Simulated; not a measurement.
A run. Input:

Input:
```yaml
crystal:
  lattice:
    - [1.5335274781, -5.7567518679, 0.0]
    - [1.5335274781, 5.7567518679, 0.0]
    - [0.0, 0.0, 3.1154590401]
  atoms:
    - { symbol: Al, position: [0.0, 0.0, 0.0] }
    - { symbol: W, position: [0.3566651048, 0.6433348952, 0.5] }
    - { symbol: W, position: [0.6433348952, 0.3566651048, 0.5] }
    - { symbol: B, position: [0.205700488, 0.794299512, 0.0] }
    - { symbol: B, position: [0.794299512, 0.205700488, 0.0] }
kpoints:
  mp_grid: { grid: [14, 14, 13] }
basis: { xc_grid: 2 }
hamiltonian:
  xc: pbesol
  pseudopotentials: { kind: paw }
scf:
  occupations: { method: gaussian, width: 0.05 }
relax:
  f_tol: 0.002
  max_steps: 60
  cell: { stress_tol: 0.03 }
output: { eigenvalues: true }
```

Output (shortened):

```
Pseudopotential: Al, paw, valence charge 3
Pseudopotential: W, paw, valence charge 14
Pseudopotential: B, paw, valence charge 3
Functional definition: PBEsol
Crystal: 5 atoms, lattice volume = 55.007 Å³
Basis set: ecut = 420 eV, 1073 PW (Γ), exchange–correlation on 80×80×48 points (8 copies of the dense FFT grid, shifted against one another)
Bands: 24, of which v1, the nominal top of the filled ones, is band 19 counted from 1 (18 counted from 0)
Symmetry: 8 space group operations
Space group: Cmmm (ITA 65), of the structure as read, at distance tolerance 3.8e-5 Å
k-points: 399 of 2548
SCF 1 converged in 6 iterations: F = -21344.620073 eV  dr2 = 4.64e-9
relax step   1: F+E_penalty+E_count = -21344.62007320 eV  Δ(F+E_penalty+E_count) = +0.000e0 eV  max|allowed force component| = 4.806e-2 eV/Å  Δτ_max = 0.0000 Å  P = +0.048 GPa  Ω = 55.007 Å³  (6 SCF iters, dr2 threshold 1.00e-7 eV, accepted)
Crystal: 5 atoms, lattice volume = 55.049 Å³
Basis set: ecut = 420 eV, 1081 PW (Γ), exchange–correlation on 80×80×48 points (8 copies of the dense FFT grid, shifted against one another)
SCF 2 converged in 6 iterations: F = -21344.620204 eV  dr2 = 5.26e-11
relax step   2: F+E_penalty+E_count = -21344.62020408 eV  Δ(F+E_penalty+E_count) = -1.309e-4 eV  max|allowed force component| = 3.101e-2 eV/Å  Δτ_max = 0.0029 Å  P = -0.032 GPa  Ω = 55.049 Å³  energy of the carried Pulay correction = -3.256e-5 eV  (6 SCF …
Crystal: 5 atoms, lattice volume = 55.028 Å³
SCF 3 converged in 6 iterations: F = -21344.620274 eV  dr2 = 5.33e-12
relax step   3: F+E_penalty+E_count = -21344.62027435 eV  Δ(F+E_penalty+E_count) = -7.027e-5 eV  max|allowed force component| = 1.102e-2 eV/Å  Δτ_max = 0.0013 Å  P = +0.009 GPa  Ω = 55.028 Å³  energy of the carried Pulay correction = -1.593e-5 eV  (6 SCF …
Crystal: 5 atoms, lattice volume = 55.031 Å³
SCF 4 converged in 6 iterations: F = -21344.620278 eV  dr2 = 1.88e-12
relax step   4: F+E_penalty+E_count = -21344.62027791 eV  Δ(F+E_penalty+E_count) = -3.568e-6 eV  max|allowed force component| = 8.497e-4 eV/Å  Δτ_max = 0.0008 Å  P = +0.002 GPa  Ω = 55.031 Å³  energy of the carried Pulay correction = -1.803e-5 eV  (6 SCF …
Crystal: 5 atoms, lattice volume = 55.029 Å³
SCF 5 converged in 6 iterations: F = -21344.620283 eV  dr2 = 3.27e-13
relax step   5: F+E_penalty+E_count = -21344.62028319 eV  Δ(F+E_penalty+E_count) = -5.273e-6 eV  max|allowed force component| = 2.127e-4 eV/Å  Δτ_max = 0.0001 Å  P = +0.002 GPa  Ω = 55.029 Å³  energy of the carried Pulay correction = -1.648e-5 eV  (6 SCF …
Crystal: 5 atoms, lattice volume = 55.029 Å³
SCF 6 converged in 8 iterations: F = -21344.620302 eV  dr2 = 2.27e-15
relax step   6: F+E_penalty+E_count = -21344.62030186 eV  Δ(F+E_penalty+E_count) = -1.868e-5 eV  max|allowed force component| = 2.117e-4 eV/Å  Δτ_max = 0.0000 Å  P = +0.002 GPa  Ω = 55.029 Å³  stress off target by 1.60e-2 GPa  SCF on the basis re-selected at …
SCF converged after 8 iterations
Stability not checked: this state was not tested for a lower state beside it, because too few of the mixer's solves of this state at the end of the SCF gave a …
Free energy (F): -21344.620302 eV
Harris-Foulkes:  -21344.620302 eV  (|F-HF|=7.28e-12)
Internal energy: -21344.618128 eV  (E = F + TS)
E sigma→0 (E₀):  -21344.619215 eV
Entropy (-TS):   -0.002174 eV (-0.435 meV/atom)
Fermi energy:    18.214695 eV
--- Per-component energies (eV) ---
  E_band       = -182.653225
  E_kinetic    = 1035.008810
  E_local      = -1823.713824  (includes V_loc(G=0)·N_el)
  E_nonlocal   = 38.051007
  E_hartree    = 711.306080
  E_xc         = -639.165774
  E_vxc        = -589.601172  (∫ρ·V_xc dr)
  E_paw        = -17478.904576  (= ΣΔE_a)
  E_vpaw       = -265.010058  (= ΣTr[D̂ρ^β])
  E_aug_tail   = -0.000148  (compensation charges beyond the density's cutoff)
  E_ewald      = -3187.691849
  E_core_change = 0.492145  (= ΣΔE_core)
  E_smearing   = -0.002174  (= −TS)
  E_closure    =  0.000000  (closes the sum)
  Σ components = -21344.620302   (vs F -21344.620302, Δ=0.00e0)
--- Forces (eV/Å), atoms counted from 1 ---
  atom   1  Al     0.00000000     0.00000000     0.00000000
  atom   2  W      0.00000000    -0.00021174     0.00000000
  atom   3  W      0.00000000     0.00021174     0.00000000
  atom   4  B      0.00000000     0.00015961     0.00000000
  atom   5  B      0.00000000    -0.00015961     0.00000000
  max |Σ_I F_I| component: 0.00e0 eV/Å
--- Stress (GPa, compression-positive) ---
        0.015962       0.000000       0.000000
        0.000000      -0.007176       0.000000
        0.000000       0.000000      -0.002161
  P = ⅓ Tr σ = 0.0022 GPa (0.022 kbar)
--- Band table (eV; the first three rows and the last of 399) ---
  k-point 0: bands = ["-55.5672", "-55.5325", "-20.1373", "-19.8791", "-19.8005", "-19.7819", "-19.6625", "-19.6361", "4.5925", "8.8480", "10.5749", "13.9768", "14.0189", "14.1430", "14.1433", "14.6255", "19.0402", "19.1731", "19.6975", "19.8292", "19.9580", …
  k-point 1: bands = ["-55.5665", "-55.5318", "-20.1348", "-19.8981", "-19.8181", "-19.7799", "-19.6608", "-19.6346", "4.6953", "8.9716", "10.4712", "13.7744", "13.9696", "14.1941", "14.3421", "14.7400", "18.6580", "19.0161", "19.2562", "19.4791", "19.9028", …
  k-point 2: bands = ["-55.5645", "-55.5299", "-20.1279", "-19.9504", "-19.8666", "-19.7744", "-19.6562", "-19.6302", "4.9909", "9.3297", "10.2067", "13.4521", "13.8185", "14.3129", "14.6016", "15.0672", "18.0823", "18.4976", "18.5537", "19.2954", "19.5757", …
  k-point 398: bands = ["-55.5527", "-55.5229", "-20.1898", "-20.1060", "-20.0229", "-19.7532", "-19.6830", "-19.6276", "6.8078", "10.1895", "10.7076", "12.0883", "12.8874", "14.1103", "14.3404", "15.0156", "16.6087", "17.1723", "17.2649", "20.3171", …
--- Relaxed structure (5 steps of the walk, 5 accepted, 1 SCFs on fresh bases) ---
  F+E_penalty+E_count = -21344.62030186 eV   max|allowed force component| = 2.117e-4 eV/Å   (the final SCF, on the basis selected at the relaxed cell)
  cell:  # Å, volume = 55.0286 Å³
    - [1.5354705871738952, -5.753812796541792, 0.0]
    - [1.5354705871738952, 5.753812796541792, 0.0]
    - [0.0, 0.0, 3.1143051364100547]
  atoms:
    - { symbol: Al, position: [0.0, 0.0, 0.0] }
    - { symbol: W, position: [0.35651328466649257, 0.6434867153335074, 0.5] }
    - { symbol: W, position: [0.6434867153335074, 0.35651328466649257, 0.5] }
    - { symbol: B, position: [0.2056022389116436, 0.7943977610883564, 0.0] }
    - { symbol: B, position: [0.7943977610883564, 0.2056022389116436, 0.0] }
```

Cost: very roughly 2.2 core-minutes on shared cores.

The start of the workflow was typed in or built on a structure type; neither database checked (COD, Materials Project) lists it. Its standing as an ambient phase is unchecked. Symmetry was held in the PBEsol relaxation; its stability against distortions is not shown here. No spin polarisation was allowed. Scalar-relativistic: spin–orbit coupling is off unless named, which matters more the heavier the elements.

Potentials: the later of the program's two PAW sets.

The program is a plane-wave DFT code.
